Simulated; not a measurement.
This cell of NbP (NbAs type, space group I4_1md) is off equilibrium:

```
CELL_PARAMETERS angstrom
     -1.67001     1.67001     5.72401
      1.67001    -1.67001     5.72401
      1.67001     1.67001    -5.72401
ATOMIC_POSITIONS crystal
  Nb 0.99944 0.99944 0.00000
  Nb 0.74944 0.40213 0.65269
  P  0.41656 0.41656 0.00000
  P  0.16656 0.66656 0.50000
```

Calculation: r2SCAN (plane waves to 500 eV, PAW, scalar-relativistic). k mesh 16×16×16 (Γ-centred), Fermi-Dirac smearing 0.05 eV. Energies are smeared free energies. Stress and pressure are positive under compression. With partly filled bands, energies and forces of such displacements shift with the k mesh and the smearing. At this level the bands of NbP touch or barely overlap. NbP is run without spin polarisation. NbP was placed on the NbAs prototype; in this space group it isn't among the measured cells at hand, so whether it has been observed is unchecked. NbP was relaxed with its symmetry unable to fall.

**Question.** Predict the force on every atom, in eV/Å.

**Answer.** 
| atom | Fx | Fy | Fz |
|---|---|---|---|
| Nb1 | 1.267 | 0.000 | 0.278 |
| Nb2 | -6.458 | 0.000 | 2.033 |
| P3 | 0.454 | 0.000 | 0.099 |
| P4 | 4.737 | 0.000 | -2.410 |

**Question.** What is the stress tensor (GPa)?

**Answer.** 
```
    5.5      0.0    -11.6
    0.0     17.0      0.0
  -11.6      0.0      7.4
```
The pressure, a third of the trace, is 10.0 GPa.

**Question.** In it atom 2 sits (0.510, 0.000, 0.000) Å away from its relaxed site. What is its energy relative to the relaxed cell?

**Answer.** 1641 meV/cell.

(For displaced atoms, the force is minus the slope of the energy, and its curvature is a force constant, which sets phonon frequencies.)
